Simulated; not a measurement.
A starting guess for Re:

```xyz
2
Lattice="0.0000 2.8577 2.8577 2.8577 0.0000 2.8577 2.8577 2.8577 0.0000" Properties=species:S:1:pos:R:3 pbc="T T T"
Re     0.0000     0.0000     0.0000
Re     1.4288     1.4288     1.4288
```

Problem. What pressure does DFT-PBE with PAW potentials find here?

Solution. -5.5 GPa.

Problem. Cell and atoms are relaxed under the start's symmetry. What changes?

Solution. The volume shrinks by 3.3 % and the energy changes by -14 meV/atom; space group Fd-3m. Structure at the end of this first relaxation, on a coarse k-mesh:
```xyz
2
Lattice="0.0000 2.8261 2.8261 2.8261 0.0000 2.8261 2.8261 2.8261 0.0000" Properties=species:S:1:pos:R:3 pbc="T T T"
Re     0.0000     0.0000     0.0000
Re     1.4130     1.4130     1.4130
```

The start of the workflow was typed in or built on a structure type; neither database checked (COD, Materials Project) lists it. It is not the phase usual at ambient conditions (space group No. 194). Symmetry was held in the PBE relaxation; whether a distortion lowers the energy is not shown. No spin polarisation was allowed. Spin–orbit coupling is left out wherever it is not named.

Potentials: the earlier of the program's two PAW sets.
